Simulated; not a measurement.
Trial structure of Nb3Si2, not yet relaxed:

Space group Pm-3m (No. 221). a = 4.470 Å, b = 4.470 Å, c = 4.470 Å, α = 90.00°, β = 90.00°, γ = 90.00°
```
atom  site  symmetry       x       y       z
  Nb    3c    4/mm.m  0.0000  0.5000  0.5000
  Si    1b      m-3m  0.5000  0.5000  0.5000
  Si    1a      m-3m  0.0000  0.0000  0.0000
```

The calculation used DFT PBE, scalar-relativistic, plane waves, PAW. Settings: cutoff 420 eV, Γ-centred mesh 4×4×4 on the computed 5-atom cell, Gaussian smearing of 0.10 eV; no spin polarisation.

Formation energies are uncorrected and refer to the elements' standard structures at the same level.

Task: What does a single point on this coarse mesh give?

Result: The pressure is 15.3 GPa (it wants to expand), the largest force is 0.00 eV/Å (symmetry fixes the atoms), and the energy is +0.84 eV/atom against the elements. The shortest distance is 2.23 Å.

Task: Is it a good guess?

Result: A fair one: relaxing gains under 0.1 eV/atom (the start's value is from the coarse mesh, so the gain is rough) in 8 ionic steps and ends at +0.76 eV/atom on the finer mesh. The symmetry stays Pm-3m (No. 221). The volume per atom grows by 10.6 %, from 17.9 to 19.8 Å³. The shortest distance goes from 2.23 Å (Nb–Si) to 2.31 Å (Nb–Si). Conventional cell: a = 4.623 Å. Nb has 2 Si at 2.31 Å, 4 Si at 3.27 Å and 8 Nb at 3.27 Å; Si on its first site has 6 Nb at 2.31 Å; Si on its second site is surrounded by 12 Nb at 3.27 Å.

The last run used an 8×8×8 mesh for its 5-atom cell and Gaussian smearing of 0.10 eV. The cell is a metal run without spin; a magnetic state may lie lower. The relaxation can't lower the symmetry of the start, and the grade says only how near the guess is to its own end. Symmetry constrained the relaxation, so the result can be a saddle point.

Wall times with 5 atoms in the input, where recorded: PBE single point (2 runs), 1.2 to 5.6 s each; PBE cell relaxation (2 runs), 5.5 to 19 s each. They ran on one thread of Arm Neoverse V2. Launch command: `dft run input.yaml --threads 1 --pin off --max-ram 2048MiB --backend cpu --events-out ev --progress --plain --runs-dir out`. The times give a sense of scale, and aren't a controlled comparison. The hosts were shared, and the program was a development build.
